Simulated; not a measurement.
A starting guess for HfN:

```xyz
2
Lattice="0.0000 2.2370 2.2370 2.2370 0.0000 2.2370 2.2370 2.2370 0.0000" Properties=species:S:1:pos:R:3 pbc="T T T"
N      0.0000     0.0000     0.0000
Hf     2.2370     2.2370     2.2370
```

Problem. What pressure does PBEsol in a plane-wave PAW code find here?

Solution. 5.5 GPa.

Problem. Cell and atoms are relaxed under the start's symmetry. What changes?

Solution. The volume grows by 1.9 % and the energy changes by -3 meV/atom; space group Fm-3m. Structure at the end of this first relaxation, on a coarse k-mesh:
```xyz
2
Lattice="0.0000 2.2508 2.2508 2.2508 0.0000 2.2508 2.2508 2.2508 0.0000" Properties=species:S:1:pos:R:3 pbc="T T T"
N      0.0000     0.0000     0.0000
Hf     2.2508     2.2508     2.2508
```

The PBEsol relaxation kept the symmetry of its start. The run is not spin-polarised. Spin–orbit coupling is left out wherever it is not named.

Potentials: the later of the program's two PAW sets.
